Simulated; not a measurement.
Formation energies at 0 K from DFT-r²SCAN with PAW potentials, against the elements in the same set-up, with no fitted corrections:

| phase | ΔH_f (eV/atom) |
|---|---|
| In5Bi3, I4/mcm (In on 4c, In on 16l, Bi on 4a, Bi on 8h) | 0.037 |
| In2Bi, P6_3/mmc (In on 2a, In on 2d, Bi on 2c) | 0.029 |
| InBi, zinc blende | -0.085 |

Q: Is InBi, zinc blende stable against these phases and the elements?

A: The lowest competing mixture is 0.50 Bi + 0.50 In (fractions of atoms) at 0.000 eV/atom, so it lies 85 meV/atom below it and is stable within this set. The full set behind this holds at least three quarters of the ordered compounds of these elements in the selection from the Crystallography Open Database that was checked; others could change the result.

Zinc-blende InBi is a hypothetical structure: the known compound is tetragonal (PbO type, P4/nmm) and isn't among the phases compared here. In5Bi3 and In2Bi are known compounds, though this calculation puts them above the elements. All cells were relaxed under the symmetry of their starts (and spin orders); stability against distortions was not tested throughout. Spin–orbit coupling is left out wherever it is not named.

Potentials: the later of the program's two PAW sets.

Formation energies count from the lowest solids of the elements computed at the same level, not from gases.
